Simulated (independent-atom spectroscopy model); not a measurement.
CaPt₂: microprobe k-ratios

Material: CaPt₂, density 12.712 g/cm³ (from a DFT-relaxed cell). Simulated microprobe data: single-scattering Monte Carlo (8000 tracks, Dirac elastic cross sections, Joy-Luo stopping), k-ratios against notional pure-element standards, absorption on the way out, no fluorescence or Coster-Kronig feeding. H to Be give no line.

Beam 20 keV at normal incidence, take-off angle 40°.

| line | mass share (%) | k-ratio | k / mass fraction | escaping fraction | mean depth (nm) |
| --- | --- | --- | --- | --- | --- |
| Ca Kα | 9.3 | 0.0816 | 0.88 | 0.63 | 210 |
| Pt Mα | 90.7 | 0.881 | 0.97 | 0.66 | 230 |

Run: 0.54 s of CPU time on 1 thread of Intel(R) Xeon(R) Processor @ 2.60GHz (shared host), peak memory 0.87 GiB. The time includes the standards where they had not yet been cached.
